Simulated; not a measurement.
A: Ga2S3 (space group Cc), a = 11.1225 Å, b = 6.3929 Å, c = 7.0040 Å, α = γ = 90.00°, β = 121.02°
B: WO3 (space group Pbcm), a = 3.8859 Å, b = 7.6568 Å, c = 7.4766 Å, α = β = γ = 90.00°
C: LaFeAsO (space group P4/nmm), a = b = 3.966 Å, c = 8.476 Å, α = β = γ = 90.00°
D: B$_{13}$C$_{2}$ (space group R-3m), a = 5.6346 Å, b = 5.6346 Å, c = 12.0568 Å, α = 90.00°, β = 90.00°, γ = 120.00°
E: Ga (space group P2_1/m), a = 2.773 Å, b = 3.283 Å, c = 4.176 Å, α = γ = 90.00°, β = 109.29°

Scan: energy against volume (even scaling of the relaxed cell, symmetry kept). All come from one method, each on a k mesh of its own. All were relaxed with their symmetry unable to fall. LaFeAsO is run without spin polarisation and with no Hubbard U. Spin-orbit coupling is left out. The relaxation of LaFeAsO began in P2_1/c and ended in this group. This structure of B13C2 comes from the Materials Project and wasn't matched to a measured cell, so whether it has been observed is unchecked. This structure of Ga comes from the Materials Project and wasn't matched to a measured cell, so whether it has been observed is unchecked. This structure of WO3 comes from the Materials Project and wasn't matched to a measured cell, so whether it has been observed is unchecked; the measured ambient cells at hand have space group No. 2 or 14 or 129. WO3 is run without spin polarisation. At some points atoms come closer than 0.75 of their covalent radii's sum; values there are unchecked.

Problem. Put the candidates in order of bulk modulus at fixed cell shape (fitted), highest first, for PBEsol (plane waves to 420 eV, PAW, scalar-relativistic).

Solution. D (229 GPa), B (165 GPa), C (106 GPa), E (60.9 GPa), A (36.3 GPa)

(Under strain, the slope of the energy per volume gives the stress and its curvature an elastic modulus.)
